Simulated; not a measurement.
The relaxed structure here is a generated cell of Zn: the first start was made by placing the elements on the sites of a structure type, and the end was not matched to a known phase here, so it may be hypothetical. Known forms of Zn include space group No. 194.

One stationary structure of Zn. Space group Pa-3 (No. 205). These are r2SCAN (plane waves to 500 eV, PAW, scalar-relativistic) values and carry that method's errors.

Space group Pa-3 (No. 205); a = b = c = 4.884 Å, α = β = γ = 90.00°

```
atom  site  symmetry       x       y       z
----  ----  --------  ------  ------  ------
Zn      8c       .3.  0.1481  0.1481  0.1481
```

| Item | Result |
|---|---|
| Volume per atom | 14.57 Å³ |
| Band gap | no gap (metallic) |
| Density of states at the Fermi level | about 0.24 states/eV/atom (0.05 eV Fermi–Dirac broadening, 10×10×10 k-mesh) |
| Shortest distances | Zn–Zn 2.51 Å |
| k-mesh | 10×10×10 |

Band energies at high-symmetry points (eV from the Fermi level; labels of this space group; no spin-orbit coupling), from −5 eV up to 3.8 eV:

```
point                                                                     energies
-----  ---------------------------------------------------------------------------
Γ      -3.82 -3.82 -3.82 -3.45 -3.45 -3.45 2.54 2.54 2.80 2.80 2.80 3.08 3.08 3.08
X                                  -3.00 -3.00 -1.95 -1.95 -1.82 -1.82 -0.92 -0.92
M                                      -1.00 -1.00 -1.00 -1.00 0.61 0.61 0.61 0.61
R                                                                                –
X1                                 -3.00 -3.00 -1.95 -1.95 -1.82 -1.82 -0.92 -0.92
```

No spin polarisation in the result.

The run could not lose the symmetry of its start: the end is stationary, and may be a saddle point rather than a minimum.
